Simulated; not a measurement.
Y:
```
CELL_PARAMETERS angstrom
      3.63073     0.00000     0.00000
     -1.81537     3.14431     0.00000
      0.00000     0.00000    11.78041
ATOMIC_POSITIONS crystal
  Y  0.00000 0.00000 0.75000
  Y  0.00000 0.00000 0.25000
  Y  0.33333 0.66667 0.00000
  Y  0.66667 0.33333 0.50000
```
The run is spin-polarised; directions of the spins, atom by atom: 0 0 ↑ ↓.

Relaxed with r²SCAN. Special points in fractions of this cell's reciprocal vectors: Γ (0.000, 0.000, 0.000); M (0.500, 0.000, 0.000); K (0.333, 0.333, 0.000); A (0.000, 0.000, 0.500); L (0.500, 0.000, 0.500); H (0.333, 0.333, 0.500).

Task: List the band energies nearest the Fermi level at these points for plane-wave PAW r²SCAN.

Result: In eV from the Fermi level; about four levels below and three above (degenerate sets whole), none deeper than 8.9 eV; points with the same levels are listed once.

| k | below | above |
|---|---|---|
| Γ ↑ | -5.04 -3.56 -3.51 -1.96 | 0.39 0.85 0.86 |
| M ↑ | -1.11 -0.76 -0.68 -0.28 | 0.64 0.83 1.32 |
| K ↑ | -0.56 -0.55 -0.45 -0.41 | 0.06 0.11 0.69 |
| A ↑ | -4.84 -4.33 -2.58 -2.26 | 0.38 0.41 1.50 |
| L ↑ | -1.53 -1.35 -0.89 -0.73 | 0.03 0.56 1.19 |
| H ↑ | -0.63 -0.59 -0.45 -0.37 | 0.08 0.19 0.72 |

Space group P6_3/mmc (dhcp (α-La type)). The workflow started from a Materials Project entry (that database holds measured and hypothetical structures alike). Its sites differ from those of the usual phase in this space group: another stacking or structure type. The cell was relaxed with r²SCAN under the symmetry of its start, as lowered by the spin order; its stability against distortions is not shown here. Magnetic state: antiferromagnetic, chosen from 4 collinear starts compared on coarse meshes (ties went to the first, and starts can fall back to one state), not a proven ground state. Real yttrium metal is paramagnetic, without ordered moments: the moments here (about 0.6 μB on two of the four atoms) are a miss of r²SCAN, which tends to overstate magnetism in metals, and the levels near the Fermi level carry it. Other orbital occupations within this spin state were not tried. Point labels and valley counts follow the cell and symmetry of the run, lower than the named group. Scalar-relativistic: spin–orbit coupling is off unless named, which matters more the heavier the elements.

Potentials: the later of the program's two PAW sets.
